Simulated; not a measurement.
HfTe2 (CdI2 type, P-3m1), PBE (plane waves, PAW), all energies at zero smearing, with the estimated change up to a 700 eV cutoff added, with one set of potentials and settings (totals compare only within such a set). Cell of 3 atoms (1 Hf, 2 Te): -29683.760 eV.

```csv
element,reference phase,E (eV/atom)
Hf,"P6_3/mmc, 2 atoms in the cell",-15721.3637
Te,"P3_221, 3 atoms in the cell",-6979.9590
```

Formation energy per atom, worked out: (-29683.760 − 1×(-15721.3637) − 2×(-6979.9590))/3 = -0.826 eV/atom (-80 kJ per mol of atoms), at 0 K, without zero-point energy or fitted corrections.

The first step of the workflow began from a Materials Project structure, measured or hypothetical; the Crystallography Open Database copy checked does not list it. Whether it is the stable phase at ambient conditions was not checked. Symmetry was held in the PBE relaxation; its stability against distortions is not shown here. The run is not spin-polarised. A crystal of weakly bound layers computed without a dispersion correction: the cell and the soft elastic constants depend strongly on that. The references are the lowest solids computed at this level, not always the standard phases. Scalar-relativistic: spin–orbit coupling is off unless named, which matters more the heavier the elements.

Potentials: the later of the program's two PAW sets.
